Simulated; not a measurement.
A starting guess for Cu:

```yaml
crystal:
  lattice:
    - [0.00000, 1.80500, 1.80500]
    - [1.80500, 0.00000, 1.80500]
    - [1.80500, 1.80500, 0.00000]
  atoms:
    - { symbol: Cu, position: [0.00000, 0.00000, 0.00000] }
```

What pressure does r²SCAN+D4 in a plane-wave PAW code find here?

-6.3 GPa.

Cell and atoms are relaxed under the start's symmetry. What changes?

The volume shrinks by 4.0 % and the energy changes by -10 meV/atom; space group Fm-3m. Structure at the end of this first relaxation, on a 16×16×16 k-mesh:
```yaml
crystal:
  lattice:
    - [0.00000, 1.78056, 1.78056]
    - [1.78056, 0.00000, 1.78056]
    - [1.78056, 1.78056, 0.00000]
  atoms:
    - { symbol: Cu, position: [0.00000, 0.00000, 0.00000] }
```

Symmetry was held in the r²SCAN+D4 relaxation. No spin polarisation was allowed. The pairwise dispersion correction was not fitted to metals.

Potentials: the later of the program's two PAW sets.
